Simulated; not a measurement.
A run. Input:

Input:
```yaml
crystal:
  lattice:
    - [-1.413715051, 2.3550738909, 2.7317314273]
    - [1.413715051, -2.3550738909, 2.7317314273]
    - [1.413715051, 2.3550738909, -2.7317314273]
  atoms:
    - { symbol: Cr, position: [0.0, 0.0, 0.0] }
    - { symbol: B, position: [0.5381659306, 0.3424047658, 0.1957611648] }
    - { symbol: B, position: [0.4618340694, 0.6575952342, 0.8042388352] }
    - { symbol: B, position: [0.146643601, 0.3424047658, 0.8042388352] }
    - { symbol: B, position: [0.853356399, 0.6575952342, 0.1957611648] }
kpoints:
  mp_grid: { grid: [17, 17, 17] }
basis: { xc_grid: 2 }
hamiltonian:
  xc: pbesol
  pseudopotentials: { kind: paw }
scf:
  occupations: { method: gaussian, width: 0.05 }
relax:
  f_tol: 0.002
  max_steps: 60
  cell: { stress_tol: 0.03 }
output: { eigenvalues: true }
```

Output (shortened):

```
Pseudopotential: Cr, paw, valence charge 14
Pseudopotential: B, paw, valence charge 3
Functional definition: PBEsol
Crystal: 5 atoms, lattice volume = 36.380 Å³
Basis set: ecut = 420 eV, 731 PW (Γ), exchange–correlation on 54×54×54 points (8 copies of the dense FFT grid, shifted against one another)
Bands: 18, of which v1, the nominal top of the filled ones, is band 13 counted from 1 (12 counted from 0)
Symmetry: 8 space group operations
Space group: Immm (ITA 71), of the structure as read, at distance tolerance 3.3e-5 Å
k-points: 729 of 4913
SCF 1 converged in 7 iterations: F = -3961.602109 eV  dr2 = 3.69e-8
relax step   1: F+E_penalty+E_count = -3961.60210851 eV  Δ(F+E_penalty+E_count) = +0.000e0 eV  max|allowed force component| = 8.331e-3 eV/Å  Δτ_max = 0.0000 Å  P = -0.001 GPa  Ω = 36.380 Å³  (7 SCF iters, dr2 threshold 1.00e-7 eV, accepted)
Crystal: 5 atoms, lattice volume = 36.383 Å³
SCF 2 converged in 6 iterations: F = -3961.602120 eV  dr2 = 1.66e-11
relax step   2: F+E_penalty+E_count = -3961.60211970 eV  Δ(F+E_penalty+E_count) = -1.119e-5 eV  max|allowed force component| = 6.041e-3 eV/Å  Δτ_max = 0.0003 Å  P = -0.003 GPa  Ω = 36.383 Å³  energy of the carried Pulay correction = -4.992e-6 eV  (6 SCF …
Crystal: 5 atoms, lattice volume = 36.384 Å³
SCF 3 converged in 6 iterations: F = -3961.602120 eV  dr2 = 3.20e-13
relax step   3: F+E_penalty+E_count = -3961.60212049 eV  Δ(F+E_penalty+E_count) = -7.873e-7 eV  max|allowed force component| = 2.915e-3 eV/Å  Δτ_max = 0.0001 Å  P = -0.001 GPa  Ω = 36.384 Å³  energy of the carried Pulay correction = -6.174e-6 eV  (6 SCF …
Crystal: 5 atoms, lattice volume = 36.384 Å³
SCF 4 converged in 6 iterations: F = -3961.602121 eV  dr2 = 3.74e-13
relax step   4: F+E_penalty+E_count = -3961.60212074 eV  Δ(F+E_penalty+E_count) = -2.562e-7 eV  max|allowed force component| = 3.203e-4 eV/Å  Δτ_max = 0.0001 Å  P = -0.001 GPa  Ω = 36.384 Å³  energy of the carried Pulay correction = -6.517e-6 eV  (6 SCF …
Crystal: 5 atoms, lattice volume = 36.384 Å³
SCF 5 converged in 7 iterations: F = -3961.602129 eV  dr2 = 1.42e-14
relax step   5: F+E_penalty+E_count = -3961.60212945 eV  Δ(F+E_penalty+E_count) = -8.705e-6 eV  max|allowed force component| = 3.132e-4 eV/Å  Δτ_max = 0.0000 Å  P = -0.001 GPa  Ω = 36.384 Å³  stress off target by 2.14e-2 GPa  SCF on the basis re-selected at …
SCF converged after 7 iterations
Stability not checked: this state was not tested for a lower state beside it, because too few of the mixer's solves of this state at the end of the SCF gave a …
Free energy (F): -3961.602129 eV
Harris-Foulkes:  -3961.602129 eV  (|F-HF|=4.55e-13)
Internal energy: -3961.601470 eV  (E = F + TS)
E sigma→0 (E₀):  -3961.601800 eV
Entropy (-TS):   -0.000660 eV (-0.132 meV/atom)
Fermi energy:    13.985452 eV
--- Per-component energies (eV) ---
  E_band       = -136.770698
  E_kinetic    = 545.069261
  E_local      = -1781.492996  (includes V_loc(G=0)·N_el)
  E_nonlocal   = 125.574348
  E_hartree    = 779.837959
  E_xc         = -270.469349
  E_vxc        = -335.187504  (∫ρ·V_xc dr)
  E_paw        = -1469.459248  (= ΣΔE_a)
  E_vpaw       = -250.410051  (= ΣTr[D̂ρ^β])
  E_aug_tail   = 0.000328  (compensation charges beyond the density's cutoff)
  E_ewald      = -1890.880615
  E_core_change = 0.218843  (= ΣΔE_core)
  E_smearing   = -0.000660  (= −TS)
  E_closure    =  0.000000  (closes the sum)
  Σ components = -3961.602129   (vs F -3961.602129, Δ=0.00e0)
--- Forces (eV/Å), atoms counted from 1 ---
  atom   1  Cr     0.00000000     0.00000000     0.00000000
  atom   2  B      0.00000000     0.00018206     0.00031316
  atom   3  B      0.00000000    -0.00018206    -0.00031316
  atom   4  B      0.00000000    -0.00018206     0.00031316
  atom   5  B      0.00000000     0.00018206    -0.00031316
  max |Σ_I F_I| component: 2.78e-17 eV/Å
--- Stress (GPa, compression-positive) ---
       -0.003143       0.000000       0.000000
        0.000000      -0.019865       0.000000
        0.000000       0.000000       0.021395
  P = ⅓ Tr σ = -0.0005 GPa (-0.005 kbar)
--- Band table (eV; the first three rows and the last of 729) ---
  k-point 0: bands = ["-57.3555", "-28.8781", "-28.8681", "-28.8482", "-0.7165", "5.7775", "8.0720", "8.7695", "8.9508", "9.5325", "11.3215", "11.5606", "13.2222", "17.3086", "18.0642", "18.4878", "18.4910", "18.7186"]
  k-point 1: bands = ["-57.3548", "-28.8774", "-28.8676", "-28.8552", "-0.6422", "5.7607", "7.8882", "8.8754", "8.9909", "9.7155", "11.2636", "11.4234", "13.1276", "17.1860", "17.7103", "18.1529", "18.2840", "19.0774"]
  k-point 2: bands = ["-57.3529", "-28.8758", "-28.8748", "-28.8661", "-0.4212", "5.7247", "7.5156", "9.0928", "9.1747", "10.0673", "11.0404", "11.0760", "12.8876", "16.6909", "17.4736", "17.5925", "17.8692", "19.5133"]
  k-point 728: bands = ["-57.3541", "-28.8863", "-28.8822", "-28.8588", "2.9467", "3.1635", "4.5403", "5.7506", "10.9087", "12.1097", "12.3149", "12.9462", "13.9491", "14.3573", "14.7476", "16.6869", "17.1620", "22.7116"]
--- Relaxed structure (4 steps of the walk, 4 accepted, 1 SCFs on fresh bases) ---
  F+E_penalty+E_count = -3961.60212945 eV   max|allowed force component| = 3.132e-4 eV/Å   (the final SCF, on the basis selected at the relaxed cell)
  cell:  # Å, volume = 36.3839 Å³
    - [-1.4143870772775915, 2.3544230978937417, 2.7314704874549696]
    - [1.4143870772775915, -2.3544230978937417, 2.7314704874549696]
    - [1.4143870772775915, 2.3544230978937417, -2.7314704874549696]
  atoms:
    - { symbol: Cr, position: [0.0, 0.0, 0.0] }
    - { symbol: B, position: [0.5381751275653387, 0.34234187144374345, 0.19583325612159524] }
    - { symbol: B, position: [0.4618248724346612, 0.6576581285562564, 0.8041667438784047] }
    - { symbol: B, position: [0.1465086153221483, 0.3423418714437435, 0.8041667438784047] }
    - { symbol: B, position: [0.8534913846778518, 0.6576581285562564, 0.19583325612159524] }
```

Cost: very roughly 3.0 core-minutes on shared cores.

The first step of the workflow began from a Materials Project structure, measured or hypothetical; the Crystallography Open Database files this formula in space group No. 71, but the cells were not matched. Whether it is the stable phase at ambient conditions was not checked. The cell was relaxed with PBEsol under the symmetry of its start; its stability against distortions is not shown here. The run is not spin-polarised.

Potentials: the later of the program's two PAW sets.

The program is a plane-wave DFT code.
